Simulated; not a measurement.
Input:

Input:
```yaml
crystal:
  lattice:
    - [5.5594382998, 0.0, 0.0]
    - [0.0, 11.885789379, 0.0]
    - [0.0, 0.0, 4.9698823809]
  atoms:
    - { symbol: Ta, position: [0.6235266412, 0.25, 0.25] }
    - { symbol: Ta, position: [0.3764733588, 0.75, 0.75] }
    - { symbol: Ta, position: [0.8764733588, 0.75, 0.25] }
    - { symbol: Ta, position: [0.1235266412, 0.25, 0.75] }
    - { symbol: Sb, position: [0.25, 0.0, 0.1957921095] }
    - { symbol: Sb, position: [0.75, 0.0, 0.8042078905] }
    - { symbol: Sb, position: [0.25, 0.5, 0.3042078905] }
    - { symbol: Sb, position: [0.75, 0.5, 0.6957921095] }
    - { symbol: O, position: [0.5807317996, 0.0947937965, 0.0834215092] }
    - { symbol: O, position: [0.4192682004, 0.9052062035, 0.9165784908] }
    - { symbol: O, position: [0.9192682004, 0.9052062035, 0.0834215092] }
    - { symbol: O, position: [0.0807317996, 0.0947937965, 0.9165784908] }
    - { symbol: O, position: [0.5807317996, 0.4052062035, 0.4165784908] }
    - { symbol: O, position: [0.4192682004, 0.5947937965, 0.5834215092] }
    - { symbol: O, position: [0.9192682004, 0.5947937965, 0.4165784908] }
    - { symbol: O, position: [0.0807317996, 0.4052062035, 0.5834215092] }
    - { symbol: O, position: [0.3486475276, 0.1991264817, 0.4924412165] }
    - { symbol: O, position: [0.6513524724, 0.8008735183, 0.5075587835] }
    - { symbol: O, position: [0.1513524724, 0.8008735183, 0.4924412165] }
    - { symbol: O, position: [0.8486475276, 0.1991264817, 0.5075587835] }
    - { symbol: O, position: [0.3486475276, 0.3008735183, 0.0075587835] }
    - { symbol: O, position: [0.6513524724, 0.6991264817, 0.9924412165] }
    - { symbol: O, position: [0.1513524724, 0.6991264817, 0.0075587835] }
    - { symbol: O, position: [0.8486475276, 0.3008735183, 0.9924412165] }
kpoints:
  mp_grid: { grid: [5, 3, 6] }
hamiltonian:
  xc: r2scan
  pseudopotentials: { kind: paw }
scf:
  occupations: { method: gaussian, width: 0.01 }
relax:
  f_tol: 0.01
  max_steps: 60
  cell: { stress_tol: 0.015 }
output: { eigenvalues: true }
```

Output (shortened):

```
Pseudopotential: Ta, paw, valence charge 13
Pseudopotential: Sb, paw, valence charge 15
Pseudopotential: O, paw, valence charge 6
Functional definition: r2SCAN
Crystal: 24 atoms, lattice volume = 328.401 Å³
Basis set: ecut = 500 eV, 8301 PW (Γ), exchange–correlation on 180×360×160 points (64 copies of the dense FFT grid, shifted against one another)
Bands: 128, of which v1, the nominal top of the filled ones, is band 104 counted from 1 (103 counted from 0)
Symmetry: 8 space group operations
Space group: Pnna (ITA 52), of the structure as read, at distance tolerance 6.9e-5 Å
k-points: 24 of 90
SCF iter   1: F=—  HF=-74887.293207 eV  |F-HF|=—  |Δ(HF+E_count)|=         —  Δρ=9.99e-3  dr2=3.79e-1  dr2_τ=1.32e0  ethr=1.77e-3  ⟨swp⟩=6.0  Hψ=12742  notcnv=0  defer=15
preconditioner: auto → Resta (q_TF=auto, 2.528 Å⁻¹)
SCF iter   2: F=—  HF=-74887.639886 eV  |F-HF|=—  |Δ(HF+E_count)|=   3.47e-1  Δρ=5.44e-3  dr2=4.94e-2  dr2_τ=1.69e-2  ethr=1.82e-4  ⟨swp⟩=2.8  Hψ=5370  notcnv=0  defer=427
SCF iter   3: F=—  HF=-74887.641907 eV  |F-HF|=—  |Δ(HF+E_count)|=   2.02e-3  Δρ=2.26e-3  dr2=1.19e-2  dr2_τ=1.20e-3  ethr=2.37e-5  ⟨swp⟩=3.0  Hψ=4350  notcnv=0  defer=427
SCF iter   4: F=—  HF=-74887.641964 eV  |F-HF|=—  |Δ(HF+E_count)|=   5.76e-5  Δρ=5.74e-4  dr2=9.01e-4  dr2_τ=2.02e-4  ethr=5.73e-6  ⟨swp⟩=2.0  Hψ=4154  notcnv=0  defer=427
SCF iter   5: F=—  HF=-74887.641922 eV  |F-HF|=—  |Δ(HF+E_count)|=   4.23e-5  Δρ=1.74e-4  dr2=1.05e-4  dr2_τ=9.26e-6  ethr=4.33e-7  ⟨swp⟩=2.0  Hψ=4277  notcnv=0  defer=427
SCF iter   6: F=—  HF=-74887.641953 eV  |F-HF|=—  |Δ(HF+E_count)|=   3.08e-5  Δρ=6.40e-5  dr2=1.43e-5  dr2_τ=1.16e-6  ethr=5.06e-8  ⟨swp⟩=2.0  Hψ=3893  notcnv=0  defer=427
SCF iter   7: F=—  HF=-74887.641763 eV  |F-HF|=—  |Δ(HF+E_count)|=   1.90e-4  Δρ=1.58e-5  dr2=9.40e-7  dr2_τ=4.20e-8  ethr=6.88e-9  ⟨swp⟩=2.0  Hψ=4495  notcnv=0  defer=427
SCF iter   8: F=-74887.641763 eV  HF=-74887.641763 eV  |F-HF|=1.32e-8  |Δ(HF+E_count)|=   1.49e-7  Δρ=3.13e-6  dr2=3.11e-8  dr2_τ=2.09e-9  ethr=4.81e-11  ⟨swp⟩=9.3  Hψ=16092  notcnv=0
SCF 1 converged in 8 iterations: F = -74887.641763 eV  dr2 = 3.11e-8
relax step   1: F+E_penalty+E_count = -74887.64176295 eV  Δ(F+E_penalty+E_count) = +0.000e0 eV  max|allowed force component| = 9.171e-3 eV/Å  Δτ_max = 0.0000 Å  P = +0.019 GPa  Ω = 328.401 Å³  (8 SCF iters, dr2 threshold 1.00e-7 eV, accepted)
Crystal: 24 atoms, lattice volume = 328.412 Å³
iter 1 solved again at ethr=5.87e-9 eV; its pass at ethr=3.10e-3 eV (dr2=1.22e-5 eV) is discarded
SCF iter   1: F=—  HF=-74887.641736 eV  |F-HF|=—  |Δ(HF+E_count)|=         —  Δρ=9.01e-5  dr2=1.20e-5  dr2_τ=2.77e-4  ethr=5.87e-9  ⟨swp⟩=2.9  Hψ=11711  notcnv=0
preconditioner: auto → Resta (q_TF=auto, 2.528 Å⁻¹)
SCF iter   2: F=—  HF=-74887.641769 eV  |F-HF|=—  |Δ(HF+E_count)|=   3.28e-5  Δρ=4.95e-5  dr2=4.16e-6  dr2_τ=4.23e-7  ethr=5.78e-9  ⟨swp⟩=2.0  Hψ=5456  notcnv=0
SCF iter   3: F=—  HF=-74887.641769 eV  |F-HF|=—  |Δ(HF+E_count)|=   5.67e-7  Δρ=1.55e-5  dr2=5.30e-7  dr2_τ=1.36e-7  ethr=2.00e-9  ⟨swp⟩=2.0  Hψ=4231  notcnv=0
SCF iter   4: F=—  HF=-74887.641770 eV  |F-HF|=—  |Δ(HF+E_count)|=   7.80e-8  Δρ=5.67e-6  dr2=7.79e-8  dr2_τ=1.92e-8  ethr=2.55e-10  ⟨swp⟩=2.0  Hψ=4555  notcnv=0
SCF iter   5: F=—  HF=-74887.641770 eV  |F-HF|=—  |Δ(HF+E_count)|=   1.04e-8  Δρ=2.62e-6  dr2=1.36e-8  dr2_τ=1.35e-9  ethr=3.75e-11  ⟨swp⟩=2.0  Hψ=4541  notcnv=0
SCF iter   6: F=-74887.641770 eV  HF=-74887.641770 eV  |F-HF|=8.15e-10  |Δ(HF+E_count)|=   9.23e-9  Δρ=7.36e-7  dr2=1.62e-9  dr2_τ=1.97e-10  ethr=1.00e-12  ⟨swp⟩=5.3  Hψ=14204  notcnv=0
SCF 2 converged in 6 iterations: F = -74887.641770 eV  dr2 = 1.62e-9
relax step   2: F+E_penalty+E_count = -74887.64176956 eV  Δ(F+E_penalty+E_count) = -6.614e-6 eV  max|allowed force component| = 1.975e-3 eV/Å  Δτ_max = 0.0007 Å  P = -0.002 GPa  Ω = 328.412 Å³  energy of the carried Pulay correction = -5.517e-6 eV  (6 SCF …
Crystal: 24 atoms, lattice volume = 328.412 Å³
iter 1 solved again at ethr=3.06e-8 eV; its pass at ethr=3.10e-3 eV (dr2=6.37e-5 eV) is discarded
SCF iter   1: F=—  HF=-74887.641978 eV  |F-HF|=—  |Δ(HF+E_count)|=         —  Δρ=1.55e-6  dr2=3.01e-9  dr2_τ=8.55e-10  ethr=3.06e-8  ⟨swp⟩=4.0  Hψ=23132  notcnv=0
preconditioner: auto → Resta (q_TF=auto, 2.528 Å⁻¹)
SCF iter   2: F=—  HF=-74887.641786 eV  |F-HF|=—  |Δ(HF+E_count)|=   1.92e-4  Δρ=7.67e-7  dr2=6.50e-10  dr2_τ=7.03e-10  ethr=1.45e-12  ⟨swp⟩=3.9  Hψ=7631  notcnv=0
SCF iter   3: F=—  HF=-74887.641786 eV  |F-HF|=—  |Δ(HF+E_count)|=   1.88e-9  Δρ=4.39e-7  dr2=1.84e-10  dr2_τ=1.98e-10  ethr=1.00e-12  ⟨swp⟩=1.0  Hψ=3072  notcnv=0
SCF iter   4: F=—  HF=-74887.641786 eV  |F-HF|=—  |Δ(HF+E_count)|=   1.41e-9  Δρ=9.49e-8  dr2=2.94e-11  dr2_τ=9.12e-12  ethr=1.00e-12  ⟨swp⟩=1.0  Hψ=3072  notcnv=0
SCF iter   5: F=-74887.641786 eV  HF=-74887.641786 eV  |F-HF|=1.46e-11  |Δ(HF+E_count)|=  1.46e-11  Δρ=7.57e-8  dr2=9.07e-12  dr2_τ=5.26e-12  ethr=1.00e-12  ⟨swp⟩=6.0  Hψ=12647  notcnv=0
SCF 3 converged in 5 iterations: F = -74887.641786 eV  dr2 = 9.07e-12
relax step   3: F+E_penalty+E_count = -74887.64178572 eV  Δ(F+E_penalty+E_count) = -1.616e-5 eV  max|allowed force component| = 1.984e-3 eV/Å  Δτ_max = 0.0000 Å  P = -0.002 GPa  Ω = 328.412 Å³  stress off target by 6.88e-3 GPa  SCF on the basis re-selected at …
basis re-selected at this cell: Δ(F+E_penalty+E_count) = -1.616e-5 eV, ΔP =  0.000 GPa vs the last step
the relaxation is at rest under the 8 symmetry operations that the run kept from its start: a minimum is not shown …
SCF converged after 5 iterations
Stability not checked: this state was not tested for a lower state beside it, because too few of the mixer's solves of this state at the end of the SCF gave a …
Free energy (F): -74887.641786 eV
Harris-Foulkes:  -74887.641786 eV  (|F-HF|=1.46e-11)
Internal energy: -74887.641786 eV  (E = F + TS)
E sigma→0 (E₀):  -74887.641786 eV
Fermi energy:    10.096690 eV
--- Per-component energies (eV) ---
  E_band       = -1771.919156
  E_kinetic    = 5103.591876
  E_local      = -15825.276345  (includes V_loc(G=0)·N_el)
  E_nonlocal   = 2270.790885
  E_hartree    = 6291.376025
  E_xc         = -2497.953412
  E_vxc        = -2982.468063  (∫ρ·V_xc dr)
  E_paw        = -54661.455164  (= ΣΔE_a)
  E_vpaw       = -3100.992026  (= ΣTr[D̂ρ^β])
  E_aug_tail   = 0.016824  (compensation charges beyond the density's cutoff)
  E_vtau       = 179.665640  (kinetic-family band-sum trace: ∫τ·v_τ [+ j·A + Jᵃ·Aᵃ] dr)
  E_ewald      = -15567.220447
  E_core_change = -1.512028  (= ΣΔE_core)
  E_smearing   =  0.000000  (= −TS)
  E_closure    =  0.000000  (closes the sum)
  Σ components = -74887.641786   (vs F -74887.641786, Δ=0.00e0)
  [band-id]    e_kinetic+e_local+e_nonlocal+2·e_hartree+e_vxc+e_vpaw+e_augmentation_tail+e_vtau = -1771.919159   (vs E_band -1771.919156, Δ=-2.81e-6)
--- Forces (eV/Å), atoms counted from 1 ---
  atom   1  Ta    -0.00198362     0.00000000     0.00000000
  atom   2  Ta     0.00198362     0.00000000     0.00000000
  atom   3  Ta     0.00198362     0.00000000     0.00000000
  atom   4  Ta    -0.00198362     0.00000000     0.00000000
  atom   5  Sb     0.00000000     0.00000000    -0.00132395
  atom   6  Sb     0.00000000     0.00000000     0.00132395
  atom   7  Sb     0.00000000     0.00000000     0.00132395
  atom   8  Sb     0.00000000     0.00000000    -0.00132395
  atom   9  O     -0.00003052     0.00038710     0.00067314
  atom  10  O      0.00003052    -0.00038710    -0.00067314
  atom  11  O      0.00003052    -0.00038710     0.00067314
  atom  12  O     -0.00003052     0.00038710    -0.00067314
  atom  13  O     -0.00003052    -0.00038710    -0.00067314
  atom  14  O      0.00003052     0.00038710     0.00067314
  atom  15  O      0.00003052     0.00038710    -0.00067314
  atom  16  O     -0.00003052    -0.00038710     0.00067314
  atom  17  O      0.00042193    -0.00056206     0.00026034
  atom  18  O     -0.00042193     0.00056206    -0.00026034
  atom  19  O     -0.00042193     0.00056206     0.00026034
  atom  20  O      0.00042193    -0.00056206    -0.00026034
  atom  21  O      0.00042193     0.00056206    -0.00026034
  atom  22  O     -0.00042193    -0.00056206     0.00026034
  atom  23  O     -0.00042193    -0.00056206    -0.00026034
  atom  24  O      0.00042193     0.00056206     0.00026034
  max |Σ_I F_I| component: 2.39e-18 eV/Å
--- Stress (GPa, compression-positive) ---
       -0.005546       0.000000       0.000000
        0.000000      -0.006143       0.000000
        0.000000       0.000000       0.006884
  P = ⅓ Tr σ = -0.0016 GPa (-0.016 kbar)
--- Band table (eV; the first three rows and the last of 24) ---
  k-point 0: bands = ["-61.0951", "-61.0951", "-61.0914", "-61.0914", "-27.0687", "-27.0687", "-27.0455", "-27.0454", "-27.0241", "-27.0238", "-27.0155", "-27.0154", "-26.8965", "-26.8965", "-26.8956", "-26.8956", "-20.8639", "-20.8618", "-20.7983", …
  k-point 1: bands = ["-61.0949", "-61.0949", "-61.0917", "-61.0917", "-27.0578", "-27.0577", "-27.0387", "-27.0385", "-27.0205", "-27.0203", "-27.0165", "-27.0164", "-26.9101", "-26.9101", "-26.9040", "-26.9040", "-20.8635", "-20.8617", "-20.7975", …
  k-point 2: bands = ["-61.0942", "-61.0942", "-61.0923", "-61.0923", "-27.0303", "-27.0301", "-27.0260", "-27.0258", "-27.0193", "-27.0192", "-27.0018", "-27.0017", "-26.9427", "-26.9427", "-26.9307", "-26.9306", "-20.8626", "-20.8616", "-20.7971", …
  k-point 23: bands = ["-61.0933", "-61.0933", "-61.0933", "-61.0933", "-27.0579", "-27.0579", "-27.0579", "-27.0578", "-27.0223", "-27.0223", "-27.0222", "-27.0222", "-26.8943", "-26.8943", "-26.8943", "-26.8943", "-20.8504", "-20.8504", "-20.8327", …
--- Relaxed structure (2 steps of the walk, 2 accepted, 1 SCFs on fresh bases) ---
  F+E_penalty+E_count = -74887.64178572 eV   max|allowed force component| = 1.984e-3 eV/Å   (the final SCF, on the basis selected at the relaxed cell)
  cell:  # Å, volume = 328.4123 Å³
    - [5.559915783335832, 0.0, 0.0]
    - [0.0, 11.886592178877947, 0.0]
    - [0.0, 0.0, 4.969284143534933]
  atoms:
    - { symbol: Ta, position: [0.6236242818995616, 0.25, 0.25] }
    - { symbol: Ta, position: [0.3763757181004383, 0.75, 0.75] }
    - { symbol: Ta, position: [0.8763757181004384, 0.75, 0.25] }
    - { symbol: Ta, position: [0.12362428189956164, 0.25, 0.75] }
    - { symbol: Sb, position: [0.24999999999999997, 0.0, 0.1958813567307795] }
    - { symbol: Sb, position: [0.75, 0.0, 0.8041186432692204] }
    - { symbol: Sb, position: [0.24999999999999997, 0.5, 0.30411864326922056] }
    - { symbol: Sb, position: [0.75, 0.5, 0.6958813567307796] }
    - { symbol: O, position: [0.580762227525733, 0.09478875757703203, 0.08345264676261753] }
    - { symbol: O, position: [0.41923777247426686, 0.905211242422968, 0.9165473532373823] }
    - { symbol: O, position: [0.919237772474267, 0.905211242422968, 0.08345264676261753] }
    - { symbol: O, position: [0.08076222752573307, 0.09478875757703203, 0.9165473532373823] }
    - { symbol: O, position: [0.580762227525733, 0.4052112424229679, 0.41654735323738246] }
    - { symbol: O, position: [0.41923777247426686, 0.5947887575770321, 0.5834526467626175] }
    - { symbol: O, position: [0.919237772474267, 0.5947887575770321, 0.41654735323738246] }
    - { symbol: O, position: [0.08076222752573307, 0.4052112424229679, 0.5834526467626175] }
    - { symbol: O, position: [0.34876198058232927, 0.1991455685032566, 0.49243699674507674] }
    - { symbol: O, position: [0.6512380194176707, 0.8008544314967434, 0.5075630032549233] }
    - { symbol: O, position: [0.15123801941767068, 0.8008544314967434, 0.49243699674507674] }
    - { symbol: O, position: [0.8487619805823291, 0.1991455685032566, 0.5075630032549233] }
    - { symbol: O, position: [0.34876198058232927, 0.3008544314967434, 0.007563003254923324] }
    - { symbol: O, position: [0.6512380194176707, 0.6991455685032568, 0.9924369967450768] }
    - { symbol: O, position: [0.15123801941767068, 0.6991455685032568, 0.007563003254923324] }
    - { symbol: O, position: [0.8487619805823291, 0.3008544314967434, 0.9924369967450768] }
```

Cost: around 12 core-minutes (rough) on shared cores.

The workflow started from a Materials Project entry (that database holds measured and hypothetical structures alike); the Crystallography Open Database files this formula in space group No. 52, but the cells were not matched. Its standing as an ambient phase is unchecked. Symmetry was held in the r²SCAN relaxation; whether a distortion lowers the energy is not shown. The run is not spin-polarised. Scalar-relativistic: spin–orbit coupling is off unless named, which matters more the heavier the elements.

Potentials: the later of the program's two PAW sets.

The program is a plane-wave DFT code.
